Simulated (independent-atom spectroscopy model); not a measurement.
## TaF₅: photoelectron survey

Material: TaF₅, density 5.557 g/cm³ (from a DFT-relaxed cell). Simulated without chemical shifts from Dirac-Slater cross sections, dipole angular factors and TPP-2M paths; analyser transmission is flat. The TPP-2M gap parameter is set to 0, which shortens the paths if the solid is an insulator. At this photon energy non-dipole terms are ignored and TPP-2M is extrapolated. Listed are full shells bound by more than 14 eV, with kinetic energy above 150 eV and area above 1 % of the strongest (a doublet is listed only if both partners pass the cuts on binding and kinetic energy, and then whole if its stronger partner passes 1 %); Auger lines and the 2s levels of N, O and F are left out, and shallow levels are bands in real solids.

Conditions: photon energy 9251.7 eV, 54.7° between source and analyser.

```tsv
binding energy (eV)	assignment	relative intensity
32.7	Ta 5p3/2	3.9
42.2	Ta 5p1/2	2.4
69.7	Ta 5s	2.8
226.4	Ta 4d5/2	14.3
237.9	Ta 4d3/2	10.9
400.9	Ta 4p3/2	26.7
463.4	Ta 4p1/2	16.0
563.4	Ta 4s	15.1
685.4	F 1s	20.7
1735.0	Ta 3d5/2	62.9
1793.0	Ta 3d3/2	47.3
2194.0	Ta 3p3/2	100.0
2469.0	Ta 3p1/2	56.6
2708.0	Ta 3s	46.1
```

Question: How do the shares of the listed intensity compare with the atomic fractions?

Answer: Ta: 95.1 % of the intensity, 16.7 % of the atoms; F: 4.9 % of the intensity, 83.3 % of the atoms. Subshell cross sections and mean free paths differ from peak to peak.
